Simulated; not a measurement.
A plane-wave DFT run (scalar-relativistic PAW potentials unless the input names others): input and command.

```yaml
crystal:
  lattice:
    - [4.468609641, 0.0, 0.0]
    - [0.0, 4.468609641, 0.0]
    - [0.0, 0.0, 4.203619941]
  atoms:
    - { symbol: Zr, position: [0.5, 0.5, 0.0] }
    - { symbol: Zr, position: [0.0, 0.5, 0.4519682385] }
    - { symbol: Zr, position: [0.5, 0.0, 0.5480317615] }
    - { symbol: Ag, position: [0.0, 0.0, 0.0] }
basis:
  ecutwfc: 420
kpoints:
  mp_grid: { grid: [8, 8, 10] }
hamiltonian:
  xc: pbesol
scf:
  occupations: { method: gaussian, width: 0.1 }
  convergence: { dr2_threshold: 1.0e-14 }
  max_iter: 75
output:
  forces: true
  eigenvalues: true
  stress: true
```

```bash
dft run input.yaml --threads 1 --pin off --max-ram 1331MiB --backend cpu --events-out ev --progress --plain --runs-dir out
```

Abridged log:
```
Pseudopotentials: kind: paw
Pseudopotential: Zr, paw, valence charge 12, recommended cutoff 420 eV (normal)
Pseudopotential: Ag, paw, valence charge 19, recommended cutoff 420 eV (normal)
Functional definition: PBEsol
Crystal: 4 atoms, lattice volume = 83.940 Å³
Basis set: ecut = 420 eV, 1655 PW (Γ), exchange–correlation on 60×60×60 points (8 copies of the dense FFT grid, shifted against one another)
Bands: 33, of which v1, the nominal top of the filled ones, is band 28 counted from 1 (27 counted from 0)
Symmetry: 8 space group operations
Space group: P-4m2 (ITA 115), of the structure as read, at distance tolerance 4.4e-5 Å
k-points: 90 of 640 (time reversal used)
Initial density: superposition of atomic densities (neutral atoms: chi_scale 0, normalization atom), corrected by the library's trained network
Initial wavefunctions: pseudopotential atomic-orbital guess
Functional: x = pbesol(κ = 0.804, μ = 0.12345679), c = pbesol(β = 0.046)
SCF iter   1: F=—  HF=-19907.982889 eV  |F-HF|=—  |Δ(HF+E_count)|=         —  Δρ=4.51e-3  dr2=1.64e-2  ethr=1.77e-3  ⟨swp⟩=3.3  Hψ=9270  notcnv=0
SCF iter   2: F=—  HF=-19907.980110 eV  |F-HF|=—  |Δ(HF+E_count)|=   2.78e-3  Δρ=2.08e-3  dr2=4.91e-3  ethr=2.98e-5  ⟨swp⟩=2.1  Hψ=4749  notcnv=0
SCF iter   3: F=—  HF=-19907.979055 eV  |F-HF|=—  |Δ(HF+E_count)|=   1.06e-3  Δρ=8.09e-4  dr2=5.65e-4  ethr=8.93e-6  ⟨swp⟩=2.0  Hψ=3469  notcnv=0
SCF iter   4: F=—  HF=-19907.978932 eV  |F-HF|=—  |Δ(HF+E_count)|=   1.22e-4  Δρ=1.75e-4  dr2=2.59e-5  ethr=1.03e-6  ⟨swp⟩=2.0  Hψ=3972  notcnv=0
SCF iter   5: F=—  HF=-19907.978977 eV  |F-HF|=—  |Δ(HF+E_count)|=   4.49e-5  Δρ=5.72e-5  dr2=5.78e-6  ethr=4.71e-8  ⟨swp⟩=2.2  Hψ=3728  notcnv=0
SCF iter   6: F=—  HF=-19907.978983 eV  |F-HF|=—  |Δ(HF+E_count)|=   5.52e-6  Δρ=1.79e-5  dr2=3.37e-7  ethr=1.05e-8  ⟨swp⟩=2.0  Hψ=3417  notcnv=0
SCF iter   7: F=—  HF=-19907.978978 eV  |F-HF|=—  |Δ(HF+E_count)|=   4.69e-6  Δρ=3.57e-6  dr2=1.10e-8  ethr=6.14e-10  ⟨swp⟩=2.0  Hψ=3391  notcnv=0
SCF iter   8: F=—  HF=-19907.978978 eV  |F-HF|=—  |Δ(HF+E_count)|=   2.47e-9  Δρ=6.49e-7  dr2=3.46e-10  ethr=2.01e-11  ⟨swp⟩=2.1  Hψ=4572  notcnv=0
SCF iter   9: F=—  HF=-19907.978978 eV  |F-HF|=—  |Δ(HF+E_count)|=  4.73e-11  Δρ=1.30e-7  dr2=1.19e-11  ethr=6.29e-13 (applied; sched 1.00e-12)  ⟨swp⟩=2.0  Hψ=5035  notcnv=0
SCF iter  10: F=—  HF=-19907.978978 eV  |F-HF|=—  |Δ(HF+E_count)|=  3.64e-12  Δρ=2.20e-8  dr2=3.70e-13  ethr=2.17e-14 (applied; sched 1.00e-12)  ⟨swp⟩=2.0  Hψ=4011  notcnv=0  defer=42
SCF iter  11: F=—  HF=-19907.978978 eV  |F-HF|=—  |Δ(HF+E_count)|=  3.64e-12  Δρ=5.16e-9  dr2=1.92e-14  ethr=6.73e-16 (applied; sched 1.00e-12)  ⟨swp⟩=2.8  Hψ=5470  notcnv=0  defer=42
SCF iter  12: F=-19907.978978 eV  HF=-19907.978978 eV  |F-HF|=7.28e-12  |Δ(HF+E_count)|=  7.28e-12  Δρ=8.49e-10  dr2=5.58e-16  ethr=1.00e-12  ⟨swp⟩=4.4  Hψ=8421  notcnv=0
SCF 1 converged in 12 iterations: F = -19907.978978 eV  dr2 = 5.58e-16
SCF converged after 12 iterations
Free energy (F): -19907.978978 eV
Harris-Foulkes:  -19907.978978 eV  (|F-HF|=7.28e-12)
Internal energy: -19907.949063 eV  (E = F + TS)
E sigma→0 (E₀):  -19907.964020 eV
Entropy (-TS):   -0.029915 eV (-7.479 meV/atom)
Fermi energy:    14.988062 eV
--- Forces (eV/Å), atoms counted from 1 ---
  atom   1  Zr     0.00000000     0.00000000     0.00000000
  atom   2  Zr     0.00000000     0.00000000     0.89687511
  atom   3  Zr     0.00000000     0.00000000    -0.89687511
  atom   4  Ag     0.00000000     0.00000000     0.00000000
--- Stress (GPa, compression-positive) ---
       -2.296436       0.000000       0.000000
        0.000000      -2.296436       0.000000
        0.000000       0.000000      -2.313709
  P = ⅓ Tr σ = -2.3022 GPa (-23.022 kbar)
```

One setting here is needlessly strict: a threshold far tighter than needed (scf.convergence.dr2_threshold: not typed → 1e-14). It leaves the result as it was and can only cost iterations: the run converged in 12 SCF iterations (reference: 7) with an energy at zero smearing within 0.01 meV/atom of the reference's, pressure -2.30 GPa, largest force 0.897 eV/Å, no gap on the mesh. A reference run from the same start on usual settings converged with pressure -2.30 GPa, largest force 0.897 eV/Å, no gap on the mesh.

Of two timed runs behind this (inputs of 4 atoms), the shorter needed 34 s of wall time and the longer 51 s, on one thread (processor not recorded). Among them: PBEsol single point, 34 s. The program was a development build.
